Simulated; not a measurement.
Each is relaxed and computed with r²SCAN in a plane-wave PAW code. Which is the only metal?
(A) Rb3AsF6, Fm-3m (Rb on 8c, Rb on 4b, As on 4a, F on 24e)
(B) CaAs4Rh6, P-6m2 (Pearson symbol hP11)
(C) CaCd2As2, P-3m1 (Ca on 1a, Cd on 2d, As on 2d)
(D) Rb2NaRhF6, Fm-3m (Rb on 8c, Na on 4b, Rh on 4a, F on 24e)

B, CaAs4Rh6, P-6m2 (Pearson symbol hP11). CaAs4Rh6: metal; CaCd2As2: gap 0.77 eV (direct); Rb2NaRhF6: gap 2.60 eV; Rb3AsF6: gap 4.59 eV (indirect). Standing as an ambient phase not checked: CaAs4Rh6, P-6m2 (Pearson symbol hP11); CaCd2As2, P-3m1 (Ca on 1a, Cd on 2d, As on 2d); Rb2NaRhF6, Fm-3m (Rb on 8c, Na on 4b, Rh on 4a, F on 24e); Rb3AsF6, Fm-3m (Rb on 8c, Rb on 4b, As on 4a, F on 24e). All cells were relaxed under the symmetry of their starts (and spin orders); stability against distortions was not tested throughout. Rows with no word on spin ran without spin polarisation. Scalar-relativistic: spin–orbit coupling is off unless named, which matters more the heavier the elements.

Potentials: the later of the program's two PAW sets.
